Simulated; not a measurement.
GeI2:
```cif
data_GeI2
_chemical_formula_sum 'Ge1 I2'
_space_group_name_H-M_alt 'P-3m1'
_space_group_IT_number 164
_space_group_name_Hall '-P 3 2"'
_cell_length_a 4.30246
_cell_length_b 4.30246
_cell_length_c 7.75849
_cell_angle_alpha 90.000
_cell_angle_beta 90.000
_cell_angle_gamma 120.000
loop_
_atom_site_label
_atom_site_type_symbol
_atom_site_symmetry_multiplicity
_atom_site_Wyckoff_symbol
_atom_site_fract_x
_atom_site_fract_y
_atom_site_fract_z
_atom_site_occupancy
Ge1 Ge 1 a 0.00000 0.00000 0.00000 1
I1 I 2 d 0.33333 0.66667 0.22463 1
```

Relaxed at zero pressure with PBE in a plane-wave PAW code.

Q: The volume is raised by 3 % and shape and atoms relax at that volume. What pressure results, and how do the axes share the change?

A: -0.1 GPa; a 0.2 %, b 0.2 %, c 2.6 %; the energy rises by 0 meV/atom.

Q: The gap sampled on the k-mesh is 2.04 eV before. And after?

A: 2.04 eV.

Q: Give the new structure.

A: 
Space group P-3m1 (No. 164); a = b = 4.310 Å, c = 7.964 Å, α = β = 90.00°, γ = 120.00°

```
atom  site  symmetry       x       y       z
----  ----  --------  ------  ------  ------
Ge      1a      -3m.  0.0000  0.0000  0.0000
I       2d       3m.  0.3333  0.6667  0.2188
```

The phase is kept; no other phase was compared at this pressure.

The workflow started from an entry of the Crystallography Open Database (COD), which files this formula under 2 space groups. Its standing as an ambient phase is unchecked. The cell was relaxed with PBE under the symmetry of its start; its stability against distortions is not shown here. The volume moved by 24 % from the start of the relaxation. A crystal of weakly bound layers computed without a dispersion correction: the cell and the soft elastic constants depend strongly on that. Spin–orbit coupling is left out wherever it is not named.

Potentials: the later of the program's two PAW sets.
